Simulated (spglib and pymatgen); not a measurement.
## HfTc: a form to analyse

Space group Pm-3m (No. 221); a = b = c = 3.2474 Å, α = β = γ = 90.00°

```tsv
atom	site	symmetry	x	y	z
Hf	1a	m-3m	0.0000	0.0000	0.0000
Tc	1b	m-3m	0.5000	0.5000	0.5000
```

### Question
List the strongest reflections for Fe Kα radiation (λ = 1.93735 Å).

### Answer
Simulated powder pattern, Fe Kα, λ = 1.93735 Å (kinematic, ideal powder, no thermal factors, no anomalous dispersion; the 30 strongest lines at most, above 1 %, up to 2θ = 90°):

| 2θ (°) | I/Imax (%) | hkl |
|---|---|---|
| 34.71 | 10.0 | (100) |
| 49.90 | 100 | (110) |
| 62.22 | 3.1 | (111) |
| 73.25 | 17 | (200) |
| 83.67 | 4.6 | (210) |

Coordinates from mp-11460 of the Materials Project (computed, not measured). Worked out with spglib and pymatgen to 0.01 Å.
